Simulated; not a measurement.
Monolayer Mo2CH2O2 (M2XT2 MXene (hcp sites)-type, P-3m1 in the vacuum cell, 7 atoms) is relaxed with the unnamed program at the PBE level (PAW). What in-plane lattice and thickness result?

a = 2.994 Å; 7.29 Å between the outermost nuclei.

Electronic character: metallic. Work function: 1.89 eV. Gap with spin–orbit coupling: none. Highest zone-centre frequency: 3479 cm⁻¹. Dynamical stability at Γ: no clearly imaginary mode.

The layer was typed in or built on a layer type; whether it exists free-standing was not checked. The cell was relaxed with PBE under the symmetry of its start. No spin polarisation was allowed. No Hubbard U is applied. As this level gives no gap, phonon frequencies hold no LO–TO term and depend on the k-mesh and smearing (Fermi–Dirac, 0.1 eV here). Spin–orbit coupling is left out wherever it is not named.

Potentials: the later of the program's two PAW sets.
